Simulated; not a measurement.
## Calculated gradients around a point defect for SiC with carbon replacing Si

Defect: carbon replacing Si, neutral cell, 54 atoms; a supercell of SiC (zinc blende type, F-43m) built from a structure deposited in the COD, with the ions relaxed around the defect (PBE).

Space group F-43m (No. 216); a = 13.0740 Å.

```csv
site,Wyckoff,site symmetry,x,y,z
C1,4a,-43m,0.0000,0.0000,0.0000
Si2,48h,..m,0.1647,0.0010,0.1647
Si5,16e,.3m,0.3333,0.8333,0.1667
Si9,16e,.3m,0.6667,0.6667,0.3333
Si15,24f,2.mm,0.5000,0.6666,0.5000
C28,16e,.3m,0.0746,0.9254,0.0746
C29,24g,2.mm,0.2500,0.9167,0.2500
C33,48h,..m,0.5834,0.7498,0.4166
C41,16e,.3m,0.4167,0.5833,0.4167
C54,4c,-43m,0.7500,0.2500,0.7500
```

One atom of each set is listed; the run and its k-mesh use a cell of 54 atoms with edges of 9.24, 9.24, 9.24 Å.

Computed with an electronic-structure code: DFT, PBE, plane waves and PAW (field gradients read without the response of the frozen cores, which leaves them typically 4 to 6 % off), scalar-relativistic, 420 eV cutoff, Γ-centred 3×3×3 k-points, Fermi–Dirac smearing 0.01 eV.

V_zz is the principal component of the electric field gradient with the largest magnitude, and η = (V_xx − V_yy)/V_zz.

(1) What gradients do the nuclei at and around the defect feel?

Results:

(1) The run is not spin-polarised.

| site | atoms alike | distance (Å) | to the next image (Å) | V_zz (10²¹ V/m²) | η |
| --- | --- | --- | --- | --- | --- |
| C1 | 1 | 0.00 | 9.24 | 0.00 | – |
| C28 | 4 | 1.69 | 7.93 | 2.25 | 0.00 |
| Si2 | 12 | 3.05 | 6.20 | -0.72 | 0.98 |
| C33 | 12 | 3.62 | 6.44 | 0.087 | 0.68 |
| Si15 | 6 | 4.36 | 6.89 | 0.042 | 0.67 |
| C29 | 6 | 4.75 | 4.75 | 0.73 | 0.11 |
| Si5 | 4 | 5.34 | 5.34 | 0.029 | 0.00 |
| Si9 | 4 | 5.34 | 5.34 | 0.012 | 0.00 |
| C54 | 1 | 5.66 | 5.66 | 0.00 | – |
| C41 | 4 | 5.66 | 5.66 | -0.023 | 0.00 |

In the pure host every site is cubic and has no gradient, so all of these come from the defect and its images; values under about 0.05 can also be noise of the relaxation.

The antisite atom has 4 C at 1.69 Å.

The defect repeats with the cell of 54 atoms, so it feels its images. C29, Si5, Si9, C54 and C41 lie about as near to a second image as to the first, so V_zz and η there (zeros too) aren't those beside a lone defect. The relaxation keeps the site symmetry -43m of the start, so the antisite atom can't leave its site; a start off the site could end lower. Where η is near 1 the sign of V_zz means little.

Cost: the run behind this (54 atoms in its input) took 33 s of wall time on 4 threads of Intel Xeon Platinum 8375C (Ice Lake), with a peak memory of 2.2 GiB. Command: `dft run input.yaml --threads 4 --pin off --max-ram 8192MiB --backend cpu --events-out ev --progress --plain --runs-dir out`. The machine was shared, so the time is rough. The program was a development build.
